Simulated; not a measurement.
A starting guess for Ru:

```xyz
2
Lattice="2.7000 0.0000 0.0000 -1.3500 2.3383 0.0000 0.0000 0.0000 4.2768" Properties=species:S:1:pos:R:3 pbc="T T T"
Ru     0.0000     1.5588     3.2076
Ru     1.3500     0.7794     1.0692
```

Problem. What pressure does the unnamed program at the r²SCAN+D4 level (PAW) find here?

Solution. -1.5 GPa.

Problem. Cell and atoms are relaxed under the start's symmetry. What changes?

Solution. The volume shrinks by 0.4 % and the energy changes by -1 meV/atom; space group P6_3/mmc. Structure at the end of this first relaxation, on a 14×14×8 k-mesh:
```xyz
2
Lattice="2.7011 0.0000 0.0000 -1.3506 2.3392 0.0000 0.0000 0.0000 4.2556" Properties=species:S:1:pos:R:3 pbc="T T T"
Ru     0.0000     1.5595     3.1917
Ru     1.3506     0.7797     1.0639
```

The r²SCAN+D4 relaxation kept the symmetry of its start. The run is not spin-polarised. The pairwise dispersion correction was not fitted to metals.

Potentials: the earlier of the program's two PAW sets. The files were generated under PBE; for other functionals the program regenerates the frozen cores, and for LDA and PBEsol the local potential too.
